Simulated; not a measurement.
The relaxed structure here is a generated cell of Nb: the first start was made by placing the elements on the sites of a structure type, and the end was not matched to a known phase here, so it may be hypothetical. Known forms of Nb include space group No. 229.

The end point of a relaxation of Nb. Space group Pm-3n (No. 223). Level of theory: PBE (plane waves to 420 eV, PAW, scalar-relativistic).

```cif
data_Nb8
_chemical_formula_sum 'Nb8'
_space_group_name_H-M_alt 'Pm-3n'
_space_group_IT_number 223
_space_group_name_Hall '-P 4n 2 3'
_cell_length_a 5.29768
_cell_length_b 5.29768
_cell_length_c 5.29768
_cell_angle_alpha 90.000
_cell_angle_beta 90.000
_cell_angle_gamma 90.000
loop_
_atom_site_label
_atom_site_type_symbol
_atom_site_symmetry_multiplicity
_atom_site_Wyckoff_symbol
_atom_site_fract_x
_atom_site_fract_y
_atom_site_fract_z
_atom_site_occupancy
Nb1 Nb 6 c 0.00000 0.50000 0.25000 1
Nb2 Nb 2 a 0.00000 0.00000 0.00000 1
```

```json
{
  "volume_per_atom": "18.59 Å³",
  "band_gap": "no gap (metallic)",
  "Density of states at the Fermi level": "about 1.4 states/eV/atom (0.05 eV Fermi–Dirac broadening, 9×9×9 k-mesh)",
  "shortest_distances": "Nb–Nb 2.65 Å",
  "k-mesh": "9×9×9"
}
```

Band energies at high-symmetry points (eV from the Fermi level; labels of this space group; no spin-orbit coupling), from −5 eV up to 1.7 eV:

| point | energies |
|---|---|
| Γ | -3.42 -3.42 -2.61 -2.61 -2.61 -2.52 -2.00 -1.84 -1.84 -1.84 -1.28 -1.28 -1.28 -1.20 -0.65 -0.65 -0.27 -0.27 -0.27 -0.16 -0.16 0.58 0.58 0.58 |
| X | -4.27 -4.27 -3.45 -3.45 -2.57 -2.57 -2.24 -2.24 -2.00 -2.00 -1.64 -1.64 -1.03 -1.03 -0.88 -0.88 -0.06 -0.06 0.08 0.08 0.19 0.19 0.37 0.37 1.56 1.56 |
| M | -3.36 -3.36 -3.32 -3.30 -3.20 -2.95 -2.95 -1.86 -1.64 -1.64 -1.42 -1.37 -1.19 -1.03 -1.03 -0.75 -0.41 -0.37 -0.26 -0.26 -0.05 0.33 0.33 1.33 1.33 1.37 1.61 |
| R | -2.95 -2.95 -2.95 -2.95 -2.95 -2.95 -2.25 -2.25 -1.76 -1.76 -1.76 -1.76 -0.89 -0.89 -0.89 -0.89 -0.89 -0.89 0.14 0.14 0.14 0.14 0.14 0.14 |

No spin polarisation in the result.

The run could not lose the symmetry of its start, so the end can be a saddle point.

All atoms sit on sites fixed by symmetry, so only the cell could relax.
